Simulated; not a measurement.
Monolayer Nb₂F₂N (M2XT2 MXene (hcp sites)-type, P-3m1 in the vacuum cell, 5 atoms) under equal strain ε along x and y, atoms relaxed, plane-wave PAW PBE. Strained cells keep size and symmetry, so buckling is not allowed; words on stability below refer to the unstrained layer.

| ε (%) | tension xx (N/m) |
|---|---|
| -4 | ? |
| -2 | -6.62 |
| 0 | 0.00 |
| 2 | 5.48 |
| 4 | 10.11 |

Problem. Fit the shown tensions and predict the withheld one.

Solution. A parabola gives σ = -0.04 + 303.2ε + (-1244)ε² N/m, whose slope estimates C11 + C12. At ε = -0.04 that is -14.16 N/m. The run itself gave -14.22 N/m.

The layer was typed in or built on a layer type; whether it exists free-standing was not checked. The PBE relaxation kept the symmetry of its start; whether a distortion lowers the energy is not shown. The workflow began spin-polarised and lost its moments.

Potentials: the later of the program's two PAW sets.
